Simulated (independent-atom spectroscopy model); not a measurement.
X-ray reflectivity of Fe / CdTe / MoS₂ / Ru / GaAs

Model calculation of the specular X-ray reflectivity by Parratt recursion with Névot-Croce roughness and Henke factors; no beam divergence or background; θ is the grazing angle of incidence, not 2θ. Photon energy 8047.8 eV; layers from the top.

```tsv
layer	density (g/cm³)	thickness (nm)	roughness of its top (nm)
Fe	6.81	53.7	0.67
CdTe	5.66	5.4	0.73
MoS₂	4.48	2.08	0.68
Ru	11	29.8	0.34
GaAs	5.32	substrate	0.99
```

(θ (°), log₁₀ R): (0.060, -0.02), (0.070, -0.02), (0.080, -0.03), (0.090, -0.03), (0.100, -0.03), (0.110, -0.04), (0.120, -0.04), (0.130, -0.04), (0.140, -0.05), (0.150, -0.05), (0.160, -0.06), (0.170, -0.06), (0.180, -0.07), (0.190, -0.07), (0.200, -0.08), (0.210, -0.08), (0.220, -0.09), (0.230, -0.10), (0.240, -0.10), (0.250, -0.11), (0.260, -0.12), (0.270, -0.13), (0.280, -0.14), (0.290, -0.16), (0.300, -0.17), (0.310, -0.19), (0.320, -0.22), (0.330, -0.25), (0.340, -0.30), (0.350, -0.37), (0.360, -0.46), (0.370, -0.58), (0.380, -0.67), (0.390, -0.79), (0.400, -0.93), (0.410, -0.92), (0.420, -0.97), (0.430, -1.24), (0.440, -1.34), (0.450, -1.13)

The reflectivity stays below one half from 0.35° on. Away from its ends the grid shows 1 minimum deeper than 0.02 in log₁₀ R, and log₁₀ R is -1.1 at 0.45°.
